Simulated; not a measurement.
What does the program print for the nuclei with this input?

The cell is a Materials Project structure (computed, not necessarily an observed phase), taken as it stands.

```yaml
crystal:
  lattice:
    - [3.941978, -3.984551, 0.0]
    - [3.941978, 3.984551, 0.0]
    - [-0.0091, 0.0, 7.958428]
  atoms:
    - { symbol: Na, position: [0.753067, 0.246933, 0.5] }
    - { symbol: Na, position: [0.246933, 0.753067, 0.5] }
    - { symbol: La, position: [0.246199, 0.753801, 0.0] }
    - { symbol: La, position: [0.753801, 0.246199, 0.0] }
    - { symbol: Mg, position: [0.251894, 0.251894, 0.25617] }
    - { symbol: Mg, position: [0.748106, 0.748106, 0.74383] }
    - { symbol: W, position: [0.751596, 0.751596, 0.261892] }
    - { symbol: W, position: [0.248404, 0.248404, 0.738108] }
    - { symbol: O, position: [0.697705, 0.697705, 0.489734] }
    - { symbol: O, position: [0.49073, 0.49073, 0.812003] }
    - { symbol: O, position: [0.506405, 0.990826, 0.228873] }
    - { symbol: O, position: [0.991173, 0.991173, 0.2935] }
    - { symbol: O, position: [0.193172, 0.193172, 0.994203] }
    - { symbol: O, position: [0.008827, 0.008827, 0.7065] }
    - { symbol: O, position: [0.806828, 0.806828, 0.005797] }
    - { symbol: O, position: [0.990826, 0.506405, 0.228873] }
    - { symbol: O, position: [0.302295, 0.302295, 0.510266] }
    - { symbol: O, position: [0.493595, 0.009174, 0.771127] }
    - { symbol: O, position: [0.009174, 0.493595, 0.771127] }
    - { symbol: O, position: [0.50927, 0.50927, 0.187997] }
kpoints:
  mp_grid: { grid: [4, 4, 3] }
scf:
  occupations: { method: fermi_dirac, width: 0.02 }
hamiltonian:
  xc: r2scan
  pseudopotentials: { kind: paw }
output:
  forces: true
  stress: true
  populations: true
  efg:
    quadrupole_moments_barn: { Na: 0.104, La: 0.206, Mg: 0.1994, O: -0.02558 }
    contact_densities: true
  write_density: true
  write_potential: true
  elf: true
  volumetric_format: npy
```

```sh
dft run input.yaml --threads 1 --pin off --max-ram 2560MiB --backend cpu --events-out ev --progress --plain --runs-dir out
```

Of the output, the block on the nuclei alone is shown; the set-up, the SCF iterations, energies, forces and stress are cut. One atom of each set with nearly equal values is shown.

```
--- PAW observables at the nuclei: V_zz in 10²¹ V/m², potentials from the cell's mean, atoms counted from 1 ---
  atom   1  Na V_zz =    -0.886178   η = 0.0881   by run symmetry: allowed   C_q = -2.2285 MHz
            electrostatic potential = -983.693864 V   contact ρ = 5892.221083 e/Å³
  atom   3  La V_zz =   -13.282547   η = 0.4205   by run symmetry: allowed   C_q = -66.1611 MHz
            electrostatic potential = -9873.853124 V   contact ρ = 2245795.649920 e/Å³
  atom   5  Mg V_zz =    -0.114504   η = 0.4587   by run symmetry: allowed   C_q = -0.5521 MHz
            electrostatic potential = -1107.480533 V   contact ρ = 7781.401161 e/Å³
  atom   7  W  V_zz =    +3.176352   η = 0.9144   by run symmetry: allowed
            electrostatic potential = -14801.614613 V   contact ρ = 8818107.568735 e/Å³
  atom   9  O  V_zz =    -1.215998   η = 0.7492   by run symmetry: allowed   C_q = +0.7521 MHz
            electrostatic potential = -625.574169 V   contact ρ = 2152.643203 e/Å³
  atom  10  O  V_zz =    +2.170107   η = 0.5857   by run symmetry: allowed   C_q = -1.3423 MHz
            electrostatic potential = -625.977343 V   contact ρ = 2151.909087 e/Å³
  atom  11  O  V_zz =    +1.860443   η = 0.4353   by run symmetry: allowed   C_q = -1.1507 MHz
            electrostatic potential = -625.796843 V   contact ρ = 2152.054716 e/Å³
  atom  12  O  V_zz =    -1.305086   η = 0.5466   by run symmetry: allowed   C_q = +0.8072 MHz
            electrostatic potential = -625.824220 V   contact ρ = 2152.390353 e/Å³
  atom  13  O  V_zz =    +2.513894   η = 0.0670   by run symmetry: allowed   C_q = -1.5549 MHz
            electrostatic potential = -626.351313 V   contact ρ = 2151.798485 e/Å³
```

Hardware: 1 thread of Arm Neoverse V1 (aarch64; 8 cores open to the job, memory cap 2.5 GiB, no GPU), a shared host with a load of 0.5 a core. Wall time 1.9 min, CPU time 1.9 min, peak memory 1.2 GiB.

At this cell the r2SCAN pressure is -8 GPa, so with r2SCAN the cell would shrink if it were relaxed. The entry's cell may itself be off. The largest force is 1.3 eV/Å, so the atoms aren't at the calculated equilibrium and relaxing them would move these values. Without spin–orbit coupling the gradients at and beside W can be off by some per cent, at some sites by more.
